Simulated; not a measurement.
Au:
```
Au
1.0
    2.72000     0.00000     0.00000
    0.00000     2.72000     0.00000
    0.00000     0.00000     2.72000
Au
1
Direct
  0.00000   0.00000   0.00000
```

Relaxed with r²SCAN. Special points in fractions of this cell's reciprocal vectors: Γ (0.000, 0.000, 0.000); X (0.000, 0.500, 0.000); M (0.500, 0.500, 0.000); R (0.500, 0.500, 0.500).

Task: List the band energies nearest the Fermi level at these points for r²SCAN (plane waves, PAW).

Result: In eV from the Fermi level; about four levels below and three above (degenerate sets whole), none deeper than 8.9 eV; … stands for higher levels left out; points with the same levels are listed once.

```json
[
 {"k": "Γ", "below": "-6.06 -6.06 -1.58 -1.58 -1.58", "above": "…"},
 {"k": "X", "below": "-3.13 -3.13 -1.44 -0.34", "above": "…"},
 {"k": "M", "below": "-5.25 -2.86 -2.86 -0.28", "above": "…"},
 {"k": "R", "below": "-5.30 -5.30 -5.30 -0.18 -0.18", "above": "…"}
]
```

Space group Pm-3m (simple cubic). A made-up cell: these elements were put on the sites of a structure type; neither database checked (COD, Materials Project) lists it. It is not the phase usual at ambient conditions (space group No. 225). Symmetry was held in the r²SCAN relaxation. At this level the phase is mechanically unstable. Scalar-relativistic: spin–orbit coupling is off unless named, which matters more the heavier the elements.

Potentials: the later of the program's two PAW sets.
